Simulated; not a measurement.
Input:

Input:
```yaml
crystal:
  lattice:
    - [4.1777817767, 0.0, 0.0]
    - [0.0, 4.1777817767, 0.0]
    - [0.0, 0.0, 11.7070941194]
  atoms:
    - { symbol: Zn, position: [0.5, 0.0, 0.898528941] }
    - { symbol: S, position: [0.0, 0.0, 0.0] }
    - { symbol: Zn, position: [0.0, 0.5, 0.101471059] }
    - { symbol: Te, position: [0.5, 0.5, 0.2343329346] }
    - { symbol: Zn, position: [0.5, 0.0, 0.3668079993] }
    - { symbol: Te, position: [0.0, 0.0, 0.5] }
    - { symbol: Zn, position: [0.0, 0.5, 0.6331920007] }
    - { symbol: Te, position: [0.5, 0.5, 0.7656670654] }
kpoints:
  mp_grid: { grid: [7, 7, 3] }
hamiltonian:
  xc: pbesol
  pseudopotentials: { paw: { folder: ./paw }, kind: paw }
scf:
  occupations: { method: fixed }
elastic: { mode: relaxed_ion, stencil: two_point, amplitude: 0.005, f_tol: 0.0005 }
output: { polarization: {} }
```

Output (shortened):

```
Pseudopotential: Zn, paw, valence charge 12
Pseudopotential: S, paw, valence charge 6
Pseudopotential: Te, paw, valence charge 16
Functional definition: PBEsol
Crystal: 8 atoms, lattice volume = 204.334 Å³
Basis set: ecut = 420 eV, 3951 PW (Γ), exchange–correlation on 60×60×160 points (8 copies of the dense FFT grid, shifted against one another)
Bands: 62, of which v1, the nominal top of the filled ones, is band 51 counted from 1 (50 counted from 0)
Symmetry: 8 space group operations
Space group: P-4m2 (ITA 115), of the structure as read, at distance tolerance 5.9e-5 Å
k-points: 20 of 147 (time reversal used)
SCF 1 converged in 17 iterations: F = -34717.054960 eV  dr2 = 2.57e-14
relax step   1: F+E_penalty+E_count = -34717.05495958 eV  Δ(F+E_penalty+E_count) = +0.000e0 eV  max|allowed force component| = 5.120e-4 eV/Å  Δτ_max = 0.0000 Å  (17 SCF iters, accepted)
Crystal: 8 atoms, lattice volume = 204.334 Å³
SCF 2 converged in 13 iterations: F = -34717.054960 eV  dr2 = 1.62e-14
relax step   2: F+E_penalty+E_count = -34717.05495968 eV  Δ(F+E_penalty+E_count) = -9.919e-8 eV  max|allowed force component| = 3.195e-4 eV/Å  Δτ_max = 0.0002 Å  (13 SCF iters, accepted)
Crystal: 8 atoms, lattice volume = 204.334 Å³
SCF 3 converged in 10 iterations: F = -34717.054960 eV  dr2 = 1.10e-14
Crystal: 8 atoms, lattice volume = 203.312 Å³
Basis set: ecut = 420 eV, 3935 PW (Γ), exchange–correlation on 60×60×160 points (8 copies of the dense FFT grid, shifted against one another)
Symmetry: 4 space group operations
k-points: 32 of 147 (time reversal used)
SCF 4 converged in 17 iterations: F = -34717.053103 eV  dr2 = 3.71e-14
relax step   1: F+E_penalty+E_count = -34717.05310348 eV  Δ(F+E_penalty+E_count) = +0.000e0 eV  max|allowed force component| = 3.326e-2 eV/Å  Δτ_max = 0.0000 Å  (17 SCF iters, accepted)
Crystal: 8 atoms, lattice volume = 203.312 Å³
SCF 5 converged in 12 iterations: F = -34717.053360 eV  dr2 = 9.14e-14
relax step   2: F+E_penalty+E_count = -34717.05335982 eV  Δ(F+E_penalty+E_count) = -2.563e-4 eV  max|allowed force component| = 2.018e-2 eV/Å  Δτ_max = 0.0033 Å  (12 SCF iters, accepted)
Crystal: 8 atoms, lattice volume = 203.312 Å³
SCF 6 converged in 12 iterations: F = -34717.053389 eV  dr2 = 5.78e-14
relax step   3: F+E_penalty+E_count = -34717.05338895 eV  Δ(F+E_penalty+E_count) = -2.912e-5 eV  max|allowed force component| = 3.202e-3 eV/Å  Δτ_max = 0.0030 Å  (12 SCF iters, accepted)
Crystal: 8 atoms, lattice volume = 203.312 Å³
SCF 7 converged in 11 iterations: F = -34717.053389 eV  dr2 = 5.49e-14
relax step   4: F+E_penalty+E_count = -34717.05338855 eV  Δ(F+E_penalty+E_count) = +3.981e-7 eV  max|allowed force component| = 3.161e-3 eV/Å  Δτ_max = 0.0009 Å  (11 SCF iters, rejected (line search))
Crystal: 8 atoms, lattice volume = 203.312 Å³
SCF 8 converged in 10 iterations: F = -34717.053390 eV  dr2 = 8.33e-14
relax step   5: F+E_penalty+E_count = -34717.05339050 eV  Δ(F+E_penalty+E_count) = -1.547e-6 eV  max|allowed force component| = 6.299e-4 eV/Å  Δτ_max = 0.0004 Å  (10 SCF iters, accepted)
Crystal: 8 atoms, lattice volume = 203.312 Å³
SCF 9 converged in 9 iterations: F = -34717.053391 eV  dr2 = 2.35e-14
relax step   6: F+E_penalty+E_count = -34717.05339056 eV  Δ(F+E_penalty+E_count) = -6.081e-8 eV  max|allowed force component| = 1.163e-5 eV/Å  Δτ_max = 0.0001 Å  (9 SCF iters, accepted)
Crystal: 8 atoms, lattice volume = 203.312 Å³
[...]
SCF 41 converged in 13 iterations: F = -34717.054703 eV  dr2 = 1.07e-14
relax step   1: F+E_penalty+E_count = -34717.05470251 eV  Δ(F+E_penalty+E_count) = +0.000e0 eV  max|allowed force component| = 3.168e-4 eV/Å  Δτ_max = 0.0000 Å  (13 SCF iters, accepted)
Crystal: 8 atoms, lattice volume = 204.333 Å³
SCF 42 converged in 9 iterations: F = -34717.054703 eV  dr2 = 6.47e-15
Crystal: 8 atoms, lattice volume = 204.333 Å³
SCF 43 converged in 13 iterations: F = -34717.054703 eV  dr2 = 1.51e-14
relax step   1: F+E_penalty+E_count = -34717.05470251 eV  Δ(F+E_penalty+E_count) = +0.000e0 eV  max|allowed force component| = 3.168e-4 eV/Å  Δτ_max = 0.0000 Å  (13 SCF iters, accepted)
Crystal: 8 atoms, lattice volume = 204.333 Å³
SCF 44 converged in 9 iterations: F = -34717.054703 eV  dr2 = 7.29e-15
SCF converged after 10 iterations
Stability not checked: this state was not tested for a lower state beside it, because too few of the mixer's solves of this state at the end of the SCF gave a …
Free energy (F): -34717.054960 eV
Harris-Foulkes:  -34717.054960 eV  (|F-HF|=0.00e0)
Internal energy: -34717.054960 eV  (E = F + TS)
E sigma→0 (E₀):  -34717.054960 eV
Fermi energy:    7.074983 eV
--- Per-component energies (eV) ---
  E_band       = -792.800205
  E_kinetic    = 1214.425437
  E_local      = -13950.692569  (includes V_loc(G=0)·N_el)
  E_nonlocal   = 3526.670865
  E_hartree    = 5948.637710
  E_xc         = -761.548510
  E_vxc        = -591.348587  (∫ρ·V_xc dr)
  E_paw        = -21819.791281  (= ΣΔE_a)
  E_vpaw       = -2889.130072  (= ΣTr[D̂ρ^β])
  E_aug_tail   = -0.000698  (compensation charges beyond the density's cutoff)
  E_ewald      = -8879.131721
  E_core_change = 4.375806  (= ΣΔE_core)
  E_smearing   =  0.000000  (= −TS)
  E_closure    = 0.000000  (closes the sum)
  Σ components = -34717.054960   (vs F -34717.054960, Δ=0.00e0)
--- Forces (eV/Å), atoms counted from 1 ---
  atom   1  Zn     0.00000000     0.00000000     0.00023664
  atom   2  S      0.00000000     0.00000000     0.00000000
  atom   3  Zn     0.00000000     0.00000000    -0.00023664
  atom   4  Te     0.00000000     0.00000000     0.00031954
  atom   5  Zn     0.00000000     0.00000000    -0.00005245
  atom   6  Te     0.00000000     0.00000000     0.00000000
  atom   7  Zn     0.00000000     0.00000000     0.00005245
  atom   8  Te     0.00000000     0.00000000    -0.00031954
  max |Σ_I F_I| component: 5.64e-18 eV/Å
--- Stress (GPa, compression-positive) ---
        0.001619       0.000000       0.000000
        0.000000       0.001619       0.000000
        0.000000       0.000000      -0.001043
  P = ⅓ Tr σ = 0.0007 GPa (0.007 kbar)
--- Band table (eV; the first three rows and the last of 20) ---
  k-point 0: bands = ["-29.1014", "-29.1014", "-29.0940", "-29.0936", "-29.0808", "-29.0754", "-29.0754", "-29.0707", "-29.0707", "-29.0675", "-29.0675", "-29.0602", "-29.0601", "-29.0481", "-29.0481", "-6.0585", "-4.7212", "-4.3876", "-3.8484", "0.0357", …
  k-point 1: bands = ["-29.1014", "-29.1014", "-29.0940", "-29.0936", "-29.0808", "-29.0754", "-29.0754", "-29.0707", "-29.0707", "-29.0675", "-29.0675", "-29.0602", "-29.0601", "-29.0481", "-29.0481", "-6.0564", "-4.7752", "-4.2845", "-3.9010", "0.0363", …
  k-point 2: bands = ["-29.1016", "-29.1014", "-29.0939", "-29.0932", "-29.0809", "-29.0755", "-29.0753", "-29.0708", "-29.0707", "-29.0675", "-29.0672", "-29.0599", "-29.0597", "-29.0482", "-29.0482", "-6.0012", "-4.6367", "-4.3170", "-3.8334", "0.0303", …
  k-point 19: bands = ["-29.1022", "-29.1022", "-29.0927", "-29.0899", "-29.0817", "-29.0761", "-29.0761", "-29.0714", "-29.0714", "-29.0660", "-29.0660", "-29.0568", "-29.0568", "-29.0491", "-29.0491", "-5.5254", "-3.6754", "-3.6464", "-3.6170", "0.0666", …
--- Elastic constants: 4 strain directions × 2 members + reference (group order 8) ---
  dense FFT box of the reference and of every strained cell: 30×30×80
  strains applied: 11, 33, 23, 12; error gains …
  reference relaxed by the batch: 2 steps …
  largest displacement 1.5e-4 Å; the constants are those of the deck's cell at these positions:
  atoms:
    - { symbol: Zn, position: [0.5, 0.0, 0.8985383221317222] }
    - { symbol: S, position: [0.0, 0.0, 0.0] }
    - { symbol: Zn, position: [0.0, 0.5, 0.10146167786827777] }
    - { symbol: Te, position: [0.5, 0.5, 0.23432007866763302] }
    - { symbol: Zn, position: [0.5, 0.0, 0.36680465882358854] }
    - { symbol: Te, position: [0.0, 0.0, 0.5] }
    - { symbol: Zn, position: [0.0, 0.5, 0.6331953411764115] }
    - { symbol: Te, position: [0.5, 0.5, 0.765679921332367] }
  C = ∂σ_k/∂η_j (tension-positive GPa; Voigt order 11 22 33 23 13 12):
        97.253     26.549     44.301      0.000      0.000      0.000
        26.549     97.253     44.301      0.000      0.000      0.000
        44.291     44.291     75.295      0.000      0.000      0.000
         0.000      0.000      0.000     33.888      0.000      0.000
         0.000      0.000      0.000      0.000     33.888      0.000
         0.000      0.000      0.000      0.000      0.000     17.006
  reference stress σ⁰ (GPa):     -0.002     -0.002      0.001      0.000      0.000      0.000
  moduli (Voigt/Reuss/Hill, GPa): K = 55.56/55.52/55.54   G = 27.27/24.05/25.66   E = 66.71   ν = 0.300
  mechanically stable: yes (min eigenvalue of sym C = 17.01 GPa)
  e, the proper piezoelectric tensor (elastic.mode: relaxed_ion; C/m²; rows x y z; Voigt order 11 22 33 23 13 12):
       0.00000    0.00000    0.00000    0.00000   -0.05051    0.00000
       0.00000    0.00000    0.00000    0.05051    0.00000    0.00000
      -0.06539    0.06539    0.00000    0.00000    0.00000    0.00000
  ±, each entry's uncertainty from the finite density of the strings (C/m²), an estimate: the size of the correction for it that the entry includes:
       0.00000    0.00000    0.00000    0.00000    0.00585    0.00000
       0.00000    0.00000    0.00000    0.00585    0.00000    0.00000
       0.00526    0.00526    0.00000    0.00000    0.00000    0.00000
  strain η (Voigt 11):  stress-route row diagonal C_11 = 97.25 GPa, energy-path curvature d²(F+E_count+ΔE)/dδ²/Ω₀ = 97.22 GPa
         δ    σ_11 (GPa)             F (eV)   n_scf  n_hpsi   n_pw
    -5.000e-3      -0.4938      -34717.0533906       7   29285   3994   relax 6 steps, max|allowed force component| 1.16e-5 eV/Å
     5.000e-3       0.4787      -34717.0534578       7   29495   4040   relax 6 steps, max|allowed force component| 2.63e-5 eV/Å
  strain η (Voigt 33):  stress-route row diagonal C_33 = 75.30 GPa, energy-path curvature d²(F+E_count+ΔE)/dδ²/Ω₀ = 75.28 GPa
         δ    σ_33 (GPa)             F (eV)   n_scf  n_hpsi   n_pw
    -5.000e-3      -0.3776      -34717.0537561       9   20066   3992   relax 3 steps, max|allowed force component| 3.51e-4 eV/Å
     5.000e-3       0.3753      -34717.0537592       7   18300   4033   relax 4 steps, max|allowed force component| 1.84e-5 eV/Å
  strain η (Voigt 23):  stress-route row diagonal C_44 = 33.89 GPa, energy-path curvature d²(F+E_count+ΔE)/dδ²/Ω₀ = 33.89 GPa
         δ    σ_23 (GPa)             F (eV)   n_scf  n_hpsi   n_pw
    -5.000e-3      -0.1694      -34717.0544310       7   40343   4013   relax 6 steps, max|allowed force component| 1.51e-4 eV/Å
     5.000e-3       0.1694      -34717.0544310       7   40278   4013   relax 6 steps, max|allowed force component| 1.51e-4 eV/Å
  strain η (Voigt 12):  stress-route row diagonal C_66 = 17.01 GPa, energy-path curvature d²(F+E_count+ΔE)/dδ²/Ω₀ = 17.03 GPa
         δ    σ_12 (GPa)             F (eV)   n_scf  n_hpsi   n_pw
    -5.000e-3      -0.0850      -34717.0547025       9   32708   4020   relax 1 steps, max|allowed force component| 3.17e-4 eV/Å
     5.000e-3       0.0850      -34717.0547025       9   32807   4020   relax 1 steps, max|allowed force component| 3.17e-4 eV/Å
--- Formal polarisation (Berry phase): one branch of a lattice of values; only differences between neighbouring runs are physical ---
  axis  mesh            electronic          ionic      p = total  spread (rad)  least overlap  resolved gap  δp at fixed H ≤   (phases in cycles; p mod 2 …
  b1    7×7×3           0.00000000    28.00000000    28.00000000      0.000000         0.8398        1.0560           1.8e-5
  b2    7×7×3           0.00000000    28.00000000    28.00000000      0.000000         0.8398        1.0560           1.8e-5
  b3    7×7×3           1.00000000    48.00000000    49.00000000      0.180991         0.8604        1.0560           7.4e-6
  quantum along a1:   0.04089170 e/Å² =    65.515722 µC/cm²
  quantum along a2:   0.04089170 e/Å² =    65.515722 µC/cm²
  quantum along a3:   0.11458783 e/Å² =   183.589943 µC/cm²
  P = (  0.57248376,   0.57248376,   2.80740182) e/Å² = (  917.220101,   917.220101,  4497.953604) µC/cm²  (mod the quanta)
```

Cost: around 50 core-minutes (rough) on shared cores.

The start of the workflow was typed in or built on a structure type; neither database checked (COD, Materials Project) lists it. Whether it is the stable phase at ambient conditions was not checked. Symmetry was held in the PBEsol relaxation; whether a distortion lowers the energy is not shown. Spin–orbit coupling is left out wherever it is not named.

Potentials: the earlier of the program's two PAW sets. The files were generated under PBE; for other functionals the program regenerates the frozen cores, and for LDA and PBEsol the local potential too.

The program is a plane-wave DFT code.
